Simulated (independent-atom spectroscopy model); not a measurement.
Dy₂ReC₂: ion backscattering

Material: Dy₂ReC₂, density 10.706 g/cm³ (from a DFT-relaxed cell). Simulated ion backscattering from a thin film (Rutherford cross sections with L'Ecuyer screening, mean atomic weights, no energy loss or resonances); ideal resolution, and atoms about as light as the ion give no peak.

Conditions: 1.5 MeV ⁴He ions, scattering angle 170°.

| energy (keV) | assignment | relative intensity | kinematic factor | cross section (b/sr) |
| --- | --- | --- | --- | --- |
| 379 | C | 0.67 | 0.2526 | 0.0667 |
| 1360 | Dy | 100.0 | 0.9068 | 10.0 |
| 1377 | Re | 64.4 | 0.9182 | 12.9 |

Q: How do the shares of the listed intensity compare with the atomic fractions?

A: Dy: 60.6 % of the intensity, 40.0 % of the atoms; Re: 39.0 % of the intensity, 20.0 % of the atoms; C: 0.4 % of the intensity, 40.0 % of the atoms. The Rutherford cross section grows roughly as Z².
